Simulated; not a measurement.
ZrO2:
```cif
data_O8Zr4
_chemical_formula_sum 'Zr4 O8'
_space_group_name_H-M_alt 'P 1'
_space_group_IT_number 1
_cell_length_a 5.21319
_cell_length_b 5.01478
_cell_length_c 5.02991
_cell_angle_alpha 90.000
_cell_angle_beta 90.000
_cell_angle_gamma 90.000
loop_
_space_group_symop_operation_xyz
  'x, y, z'
loop_
_atom_site_label
_atom_site_type_symbol
_atom_site_fract_x
_atom_site_fract_y
_atom_site_fract_z
_atom_site_occupancy
Zr1 Zr 0.96849 0.73223 0.75346 1
Zr2 Zr 0.03151 0.26777 0.25346 1
Zr3 Zr 0.46849 0.26777 0.75346 1
Zr4 Zr 0.53151 0.73223 0.25346 1
O1 O 0.63195 0.92819 0.89012 1
O2 O 0.36805 0.07181 0.39012 1
O3 O 0.13195 0.07181 0.89012 1
O4 O 0.86805 0.92819 0.39012 1
O5 O 0.76569 0.46050 0.00042 1
O6 O 0.23431 0.53950 0.50042 1
O7 O 0.26569 0.53950 0.00042 1
O8 O 0.73431 0.46050 0.50042 1
```

Relaxed with LDA.

**Question.** Decompose the optical modes at the zone centre into irreducible representations, and say which are infrared and Raman allowed.

**Answer.** Point group mm2: Γ_opt = 8A1 + 9A2 + 8B1 + 8B2. Infrared: A1, B1, B2. Raman: A1, A2, B1, B2.

**Question.** Assign frequencies (DFPT, DFT-LDA with PAW potentials; without the LO–TO term).

**Answer.** A1 129, A2 174, B1 175, A1 190, B2 191, A2 192, A2 198, B2 241, B1 261, A2 306, B1 308, A1 309, B2 318, A1 340, B2 343, B1 349, A1 366, A1 380, A2 399, B1 401, B2 403, A1 458, B1 471, A2 473, B2 508, B2 545, A2 568, A1 578, B1 619, A2 640, A2 672, B1 682, B2 726 cm⁻¹.

Subscripts of B labels follow the axes of the standard setting.

Space group Pca2_1. The cell was relaxed with LDA under the symmetry of its start. No spin polarisation was allowed.

Potentials: the later of the program's two PAW sets.
